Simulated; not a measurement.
LiGaO2:
```yaml
crystal:
  lattice:
    - [1.45381, 0.83936, 4.80246]
    - [-1.45381, 0.83936, 4.80246]
    - [0.00000, -1.67872, 4.80246]
  atoms:
    - { symbol: Ga, position: [0.00000, 0.00000, 0.00000] }
    - { symbol: Li, position: [0.50000, 0.50000, 0.50000] }
    - { symbol: O, position: [0.25851, 0.25851, 0.25851] }
    - { symbol: O, position: [0.74149, 0.74149, 0.74149] }
```

Relaxed with r²SCAN. Independent-particle spectrum: no excitons, no local fields, no scissors shift; 0.1 eV broadening; ε₁ of the summed bands alone.

Question: Tabulate the dielectric function from DFT-r²SCAN with PAW potentials.

Answer: 

| E (eV) | ε₁ xx | ε₂ xx | ε₁ zz | ε₂ zz |
|---|---|---|---|---|
| 0.0 | 3.41 | 0.00 | 3.18 | 0.00 |
| 0.3 | 3.41 | 0.00 | 3.19 | 0.00 |
| 0.6 | 3.42 | 0.00 | 3.19 | 0.00 |
| 0.9 | 3.43 | 0.00 | 3.20 | 0.00 |
| 1.2 | 3.44 | 0.00 | 3.21 | 0.00 |
| 1.5 | 3.46 | 0.00 | 3.23 | 0.00 |
| 1.8 | 3.49 | 0.00 | 3.25 | 0.00 |
| 2.1 | 3.52 | 0.00 | 3.28 | 0.00 |
| 2.4 | 3.56 | 0.00 | 3.31 | 0.00 |
| 2.7 | 3.60 | 0.00 | 3.35 | 0.00 |
| 3.0 | 3.66 | 0.00 | 3.39 | 0.00 |
| 3.3 | 3.72 | 0.00 | 3.45 | 0.00 |
| 3.6 | 3.79 | 0.00 | 3.51 | 0.00 |
| 3.9 | 3.88 | 0.00 | 3.59 | 0.00 |
| 4.2 | 4.00 | 0.00 | 3.68 | 0.00 |
| 4.5 | 4.14 | 0.00 | 3.81 | 0.00 |
| 4.8 | 4.34 | 0.00 | 3.99 | 0.00 |
| 5.1 | 4.68 | 0.02 | 4.38 | 0.12 |
| 5.4 | 5.11 | 0.48 | 4.43 | 0.54 |
| 5.7 | 5.08 | 0.91 | 4.40 | 0.75 |
| 6.0 | 5.07 | 1.22 | 4.38 | 0.92 |
| 6.3 | 4.99 | 1.58 | 4.38 | 1.07 |
| 6.6 | 4.66 | 1.87 | 4.39 | 1.21 |
| 6.9 | 4.50 | 1.81 | 4.42 | 1.37 |
| 7.2 | 4.51 | 1.78 | 4.47 | 1.56 |
| 7.5 | 4.62 | 1.81 | 4.52 | 1.83 |
| 7.8 | 4.83 | 1.95 | 4.46 | 2.29 |
| 8.1 | 5.13 | 2.25 | 3.86 | 2.43 |
| 8.4 | 5.25 | 2.99 | 4.03 | 2.30 |
| 8.7 | 4.84 | 3.26 | 3.95 | 2.50 |
| 9.0 | 4.84 | 3.53 | 3.97 | 2.74 |
| 9.3 | 4.76 | 4.05 | 3.37 | 2.89 |
| 9.6 | 4.97 | 4.69 | 3.98 | 3.03 |
| 9.9 | 4.52 | 6.37 | 3.18 | 3.59 |
| 10.2 | 1.29 | 6.68 | 2.80 | 3.46 |
| 10.5 | 0.90 | 5.26 | 2.64 | 3.36 |
| 10.8 | 0.38 | 4.97 | 2.27 | 3.62 |
| 11.1 | -0.10 | 3.91 | 1.79 | 3.28 |
| 11.4 | -0.14 | 3.24 | 1.70 | 2.83 |
| 11.7 | 0.01 | 2.48 | 1.77 | 2.54 |
| 12.0 | 0.50 | 1.89 | 2.02 | 2.30 |

Question: From ε at 5.3 eV (xx: 5.04 + 0.25i), find n, k, the normal reflectivity and the absorption coefficient.

Answer: n = 2.25, k = 0.056, R = 15 %, α = 2kE/ħc = 30000 cm⁻¹.

With all bands, ε∞ without local fields is 3.58 (xx = yy), 3.36 (zz).

Space group R-3m. A made-up cell: these elements were put on the sites of a structure type; the Crystallography Open Database copy checked does not list it. COD files the formula under space group No. 33, so this cell is another polymorph or a model. Whether it is the stable phase at ambient conditions was not checked. The r²SCAN relaxation kept the symmetry of its start; its stability against distortions is not shown here. Scalar-relativistic: spin–orbit coupling is off unless named, which matters more the heavier the elements.

Potentials: the later of the program's two PAW sets.
